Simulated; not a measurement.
YbPd:
```cif
data_PdYb
_chemical_formula_sum 'Pd1 Yb1'
_space_group_name_H-M_alt 'P 1'
_space_group_IT_number 1
_cell_length_a 3.46375
_cell_length_b 3.46375
_cell_length_c 3.46375
_cell_angle_alpha 90.000
_cell_angle_beta 90.000
_cell_angle_gamma 90.000
loop_
_space_group_symop_operation_xyz
  'x, y, z'
loop_
_atom_site_label
_atom_site_type_symbol
_atom_site_fract_x
_atom_site_fract_y
_atom_site_fract_z
_atom_site_occupancy
Pd1 Pd 0.00000 0.00000 0.00000 1
Yb1 Yb 0.50000 0.50000 0.50000 1
```
Starting moments (μB, in the order of the atoms Pd Yb): 0.0 0.3.

Relaxed with r²SCAN.

Question: Tabulate the valence density and the electron localisation function along the shortest Pd–Yb contact (3.00 Å), plane-wave PAW r²SCAN.

Answer: 

| distance from Pd (Å) | density (e/Å³) | ELF |
|---|---|---|
| 0.30 | 12.19 | 0.40 |
| 0.45 | 9.48 | 0.51 |
| 0.60 | 5.81 | 0.55 |
| 0.75 | 2.70 | 0.51 |
| 0.90 | 1.13 | 0.40 |
| 1.05 | 0.56 | 0.30 |
| 1.20 | 0.33 | 0.26 |
| 1.35 | 0.23 | 0.24 |
| 1.50 | 0.18 | 0.16 |
| 1.65 | 0.18 | 0.09 |
| 1.80 | 0.25 | 0.11 |
| 1.95 | 0.47 | 0.26 |
| 2.10 | 1.04 | 0.50 |
| 2.25 | 2.60 | 0.69 |
| 2.40 | 6.50 | 0.79 |
| 2.55 | 14.23 | 0.81 |
| 2.70 | 25.48 | 0.76 |

The density is the valence pseudo-density with augmentation charge, so density and ELF within about 1 Å of a nucleus are not all-electron values.

Space group Pm-3m (CsCl type). The workflow started from an entry of the Crystallography Open Database (COD). Whether it is the stable phase at ambient conditions was not checked. The cell was relaxed with r²SCAN under the symmetry of its start; whether a distortion lowers the energy is not shown. Magnetic state: ferromagnetic, the only order run, not a proven ground state. The 4f shell is in the valence, and the state reached may lie above the lowest one. Other orbital occupations within this spin state were not tried. No Hubbard U is applied. Spin–orbit coupling is left out wherever it is not named.

Potentials: the later of the program's two PAW sets.
